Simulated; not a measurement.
# Is this AlB₂N₃ stable against decomposition?

Method: DFT PBE, scalar-relativistic, plane waves, PAW. All cells share a 420 eV cutoff and Γ-centred k meshes spaced at most about 0.3 Å⁻¹ (2π included). No spin polarisation.

Energies over the elements count from the elements' standard structures at the same level (N₂ as a molecule), with no fitted energy shifts.

Temperature and zero-point effects are left out. Weakly bound directions are ill-defined at this level, which has no dispersion term (BN P6_3/mmc).

The competitors are the elements and 6 reference phases of this chemical system (from databases or known types, among them AlBN2, AlN, B13N2, BN), relaxed at the same level; other known phases may be missing.

The candidate was reached from: a relaxed cell, shaken at random and relaxed again.

```cif
data_structure
_symmetry_space_group_name_H-M 'P1'
_symmetry_Int_Tables_number 1
_cell_length_a 3.3622
_cell_length_b 5.0415
_cell_length_c 6.9360
_cell_angle_alpha 96.723
_cell_angle_beta 96.302
_cell_angle_gamma 93.614
_cell_volume 115.71
loop_
_atom_site_label
_atom_site_type_symbol
_atom_site_symmetry_multiplicity
_atom_site_Wyckoff_symbol
_atom_site_fract_x
_atom_site_fract_y
_atom_site_fract_z
_atom_site_occupancy
Al1 Al 1 a 0.03952 0.21427 0.68347 1
Al2 Al 1 a 0.57931 0.71484 0.83925 1
B1 B 1 a 0.27194 0.00333 0.05382 1
B2 B 1 a 0.24884 0.52342 0.19112 1
B3 B 1 a 0.73858 0.28207 0.31529 1
B4 B 1 a 0.77249 0.80934 0.30945 1
N1 N 1 a 0.87072 0.06306 0.41554 1
N2 N 1 a 0.96804 0.55411 0.33095 1
N3 N 1 a 0.08392 0.92678 0.85111 1
N4 N 1 a 0.56153 0.38204 0.72210 1
N5 N 1 a 0.40418 0.25879 0.15765 1
N6 N 1 a 0.46092 0.76794 0.13026 1
```

Task: Into what would it decompose?

Result: Its formation energy is -0.828 eV/atom. The lowest competing mixture at this composition is this:

```
phase         space group             source  share of atoms  ΔE_f (eV/atom)
  AlN    P6_3mc (No. 186)                COD          0.3333          -1.368
   BN  P6_3/mmc (No. 194)  Materials Project          0.6667          -1.252
```

The mixture lies at -1.291 eV/atom, and the candidate lies 0.46 eV/atom above it. The candidate matches no cell in the subsets of the Crystallography Open Database and the Materials Project at hand. The margin is far too high for a likely synthesis.
